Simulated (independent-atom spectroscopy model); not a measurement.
X-ray reflectivity of Co / NiO / AlN / Si

Simulated: specular X-ray reflectivity by Parratt recursion with Névot-Croce roughness and Henke factors; no beam divergence or background; θ is the grazing angle of incidence, not 2θ. Photon energy 8047.8 eV; layers from the top.

| layer | density (g/cm³) | thickness (nm) | roughness of its top (nm) |
| --- | --- | --- | --- |
| Co | 8.38 | 16.2 | 0.66 |
| NiO | 6.62 | 55.6 | 0.61 |
| AlN | 2.99 | 2.17 | 0.72 |
| Si | 2.33 | substrate | 0.15 |

```tsv
θ (°)	log₁₀ R
0.06	-0.02
0.07	-0.02
0.08	-0.03
0.09	-0.03
0.1	-0.03
0.11	-0.04
0.12	-0.04
0.13	-0.05
0.14	-0.05
0.15	-0.05
0.16	-0.06
0.17	-0.06
0.18	-0.07
0.19	-0.07
0.2	-0.08
0.21	-0.08
0.22	-0.09
0.23	-0.10
0.24	-0.10
0.25	-0.11
0.26	-0.12
0.27	-0.13
0.28	-0.14
0.29	-0.15
0.3	-0.16
0.31	-0.17
0.32	-0.19
0.33	-0.21
0.34	-0.24
0.35	-0.28
0.36	-0.32
0.37	-0.38
0.38	-0.40
0.39	-0.48
0.4	-0.59
0.41	-0.60
0.42	-0.70
0.43	-0.91
0.44	-0.98
0.45	-0.98
0.46	-1.17
0.47	-1.45
0.48	-1.37
0.49	-1.30
0.5	-1.46
0.51	-1.68
0.52	-1.54
0.53	-1.39
0.54	-1.44
0.55	-1.64
0.56	-1.73
0.57	-1.58
0.58	-1.52
0.59	-1.63
0.6	-1.87
0.61	-1.99
0.62	-1.87
0.63	-1.82
0.64	-1.94
0.65	-2.25
```

The reflectivity stays below one half from 0.36° on. Away from its ends the grid shows 4 minima deeper than 0.02 in log₁₀ R, and log₁₀ R is -2.2 at 0.65°.
